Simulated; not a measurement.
# KCoAu3C6N6: gradients before and after relaxing the atoms

Start: an entry of the Crystallography Open Database (COD).

```cif
data_KCoAu3C6N6
_symmetry_space_group_name_H-M 'P312'
_symmetry_Int_Tables_number 149
_cell_length_a 6.8280
_cell_length_b 6.8280
_cell_length_c 7.8081
_cell_angle_alpha 90.000
_cell_angle_beta 90.000
_cell_angle_gamma 120.000
loop_
_atom_site_label
_atom_site_type_symbol
_atom_site_symmetry_multiplicity
_atom_site_Wyckoff_symbol
_atom_site_fract_x
_atom_site_fract_y
_atom_site_fract_z
K K 1 d 0.3333 0.6667 0.5000
Co Co 1 b 0.0000 0.0000 0.5000
C C 6 l 0.9870 0.6500 0.2149
Au Au 3 j 0.9918 0.4959 0.0000
N N 6 l 0.9950 0.7520 0.3341
```

One atom of each set is listed.

Method: Kohn–Sham DFT, PBE, plane waves and PAW, scalar-relativistic, collinear spin, 420 eV cutoff, Γ-centred 5×5×4 k-points, Fermi–Dirac smearing 0.05 eV. Start moments as typed (μB): 2 on each Co, none on the rest.

The largest force at the start is 2.7 eV/Å. Relaxing the ions at fixed cell moves them by 0.037 Å at most (atom 8, C) and 0.031 Å rms. End positions:

K (0.3333, 0.6667, 0.5000)
Co (0.0000, 0.0000, 0.5000)
C (0.9930, 0.6541, 0.2139)
Au (0.9909, 0.4954, 0.0000)
N (0.9980, 0.7526, 0.3380)

| site | moved (Å) | first shell before | first shell after | V_zz before (10²¹ V/m²) | η before |
| --- | --- | --- | --- | --- | --- |
| K | 0.000 | 6 N at 2.95 Å | 6 N at 2.92 Å | 0.83 | 0.00 |
| Co | 0.000 | 6 N at 2.12 Å | 6 N at 2.11 Å | 12.83 | 0.00 |
| C | 0.037 | 1 N at 1.15 Å, 1 Au at 1.99 Å, angle 175° | 1 N at 1.17 Å, 1 Au at 1.99 Å, angle 178° | -5.15 | 0.07 |
| Au | 0.006 | 2 C at 1.99 Å, angle 178° | 2 C at 1.99 Å, angle 179° | -68.9 | 0.08 |
| N | 0.036 | 1 C at 1.15 Å, 1 Co at 2.12 Å, angle 163° | 1 C at 1.17 Å, 1 Co at 2.11 Å, angle 161° | -5.97 | 0.07 |

Task: What are V_zz and η after the relaxation?

Result: 

| site | V_zz after | η after | change of V_zz |
| --- | --- | --- | --- |
| K | 0.94 | 0.00 | +0.11 |
| Co | 12.57 | 0.00 | -0.26 |
| C | -5.05 | 0.08 | +0.10 |
| Au | -68.6 | 0.08 | +0.31 |
| N | -5.56 | 0.08 | +0.41 |

The largest change of V_zz is on N, from -5.97 to -5.56. The whole tensor moves most on Au, by 0.97 along its most changed direction. In per cent, |V_zz| changes by +13 on K, -2 on Co, -2 on C, 0 on Au, -7 on N (all sites that start above 0.5).

Spin–orbit coupling is left out, which by the program's warning shifts gradients at and beside heavy atoms such as Au by some per cent, and by up to a factor of two. With these PAW files V_zz is typically within 2 to 3 % of all-electron values, but misses above 10 % occur on Co. With a gap of 0.4 eV on this mesh, small gradients can still move by 0.1 × 10²¹ V/m² or more as the k-mesh gets denser. All moments are parallel here, as the start or the cell imposes; many such compounds order antiparallel, where fields and spin densities carried over to other atoms largely cancel. The magnetic order is the one that the run reached from its start moments, not necessarily the measured one.
Before: At this cell the principal stresses reach 5 GPa in size with PBE, which can matter for small gradients.

Time and hardware: of two timed runs behind this (inputs of 17 atoms), the shorter took 3.1 min of wall time and the longer 7.2 min, on 2 threads of Intel Xeon at 2.5 GHz (Skylake/Cascade Lake). Launch command: `dft run input.yaml --threads 2 --pin off --max-ram 5120MiB --backend cpu --events-out ev --progress --plain --runs-dir out`. The hosts were shared, and the program was a development build.
